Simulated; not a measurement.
SiO2 in space group P6_422 (No. 181; Si on 3c, O on 6j) under volume change, the unnamed program at the r²SCAN level (PAW), shape and atoms relaxed at each volume.

```json
[
 {"V (Å³/atom)": "12.419", "E − E(relaxed) (meV/atom)": "54.9", "P (GPa)": "14.91", "gap on the k-mesh (eV)": "6.51"},
 {"V (Å³/atom)": "12.829", "E − E(relaxed) (meV/atom)": "23.7", "P (GPa)": "9.56", "gap on the k-mesh (eV)": "6.48"},
 {"V (Å³/atom)": "13.238", "E − E(relaxed) (meV/atom)": "5.7", "P (GPa)": "4.56", "gap on the k-mesh (eV)": "6.40"},
 {"V (Å³/atom)": "13.648", "E − E(relaxed) (meV/atom)": "0.0", "P (GPa)": "0.00", "gap on the k-mesh (eV)": "6.29"},
 {"V (Å³/atom)": "14.057", "E − E(relaxed) (meV/atom)": "5.4", "P (GPa)": "-4.11", "gap on the k-mesh (eV)": "6.16"},
 {"V (Å³/atom)": "14.467", "E − E(relaxed) (meV/atom)": "20.7", "P (GPa)": "-7.83", "gap on the k-mesh (eV)": "6.01"},
 {"V (Å³/atom)": "14.876", "E − E(relaxed) (meV/atom)": "45.1", "P (GPa)": "-11.15", "gap on the k-mesh (eV)": "5.84"}
]
```

Task: What does a third-order Birch–Murnaghan fit give for V₀, B₀ and B′?

Result: V₀ = 13.65 Å³/atom, B₀ = 144 GPa, B′ = 2.2.

Task: How does the gap respond to pressure near equilibrium?

Result: dE_g/d ln V ≈ -3.9 eV, so dE_g/dP = −(dE_g/d ln V)/B₀ ≈ 27 meV/GPa (for the gap sampled on this mesh).

This is β-quartz, a high-temperature phase, computed here without temperature. Its symmetry was held at every volume, which forbids the tetrahedral tilts that turn it into α-quartz on cooling. B₀ is therefore that of the constrained ideal structure, much stiffer than real quartz, which compresses largely by such tilts.

Potentials: the later of the program's two PAW sets.
